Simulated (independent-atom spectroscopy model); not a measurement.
**Hf₃N₄: photoelectron survey**

Material: Hf₃N₄, density 13.058 g/cm³ (from a cell in the Crystallography Open Database). Peak areas are calculated for a homogeneous solid (computed cross sections, dipole angular factors, TPP-2M paths, tabulated binding energies of the elements, no chemical shifts). The TPP-2M gap parameter is set to 0, which shortens the paths if the solid is an insulator. Listed are full shells bound by more than 14 eV, with kinetic energy above 150 eV and area above 1 % of the strongest (a doublet is listed only if both partners pass the cuts on binding and kinetic energy, and then whole if its stronger partner passes 1 %); Auger lines and the 2s levels of N, O and F are left out, and shallow levels are bands in real solids.

Conditions: photon energy 1253.6 eV, 54.7° between source and analyser.

```
binding energy (eV)  assignment  relative intensity
               14.2    Hf 4f7/2                67.3
               15.9    Hf 4f5/2                52.9
               29.9    Hf 5p3/2                 8.5
               38.0    Hf 5p1/2                 3.8
               64.2       Hf 5s                 4.1
              211.5    Hf 4d5/2               100.0
              220.0    Hf 4d3/2                67.9
              380.7    Hf 4p3/2                46.1
              401.6        N 1s                27.5
              438.2    Hf 4p1/2                17.5
              538.0       Hf 4s                14.4
```

Q: How do the shares of the listed intensity compare with the atomic fractions?

A: Hf: 93.3 % of the intensity, 42.9 % of the atoms; N: 6.7 % of the intensity, 57.1 % of the atoms. Subshell cross sections and mean free paths differ from peak to peak.
